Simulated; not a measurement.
Each is relaxed and computed with DFT-LDA with PAW potentials. Which is the only metal?
(A) SiO2, P4_12_12 (Si on 4a, O on 8b)
(B) Si3N4, P6_3/m (Si on 6h, N on 2c, N on 6h)
(C) YSi2Pt2, I4/mmm (Y on 2a, Si on 4e, Pt on 4d)
(D) SnF4, I4/mmm (Sn on 2a, F on 4e, F on 4c)

C, YSi2Pt2, I4/mmm (Y on 2a, Si on 4e, Pt on 4d). YSi2Pt2: metal; SiO2: gap 5.55 eV (direct); SnF4: gap 3.34 eV (indirect); Si3N4: gap 4.22 eV (indirect). Standing as an ambient phase not checked: YSi2Pt2, I4/mmm (Y on 2a, Si on 4e, Pt on 4d); SnF4, I4/mmm (Sn on 2a, F on 4e, F on 4c). Weakly bound layers, chains or molecules computed without a dispersion correction, so cells and soft constants are ill determined: SnF4, I4/mmm (Sn on 2a, F on 4e, F on 4c). All cells were relaxed under the symmetry of their starts (and spin orders); stability against distortions was not tested throughout. Rows with no word on spin ran without spin polarisation. Spin–orbit coupling is left out wherever it is not named.

Potentials: the later of the program's two PAW sets.
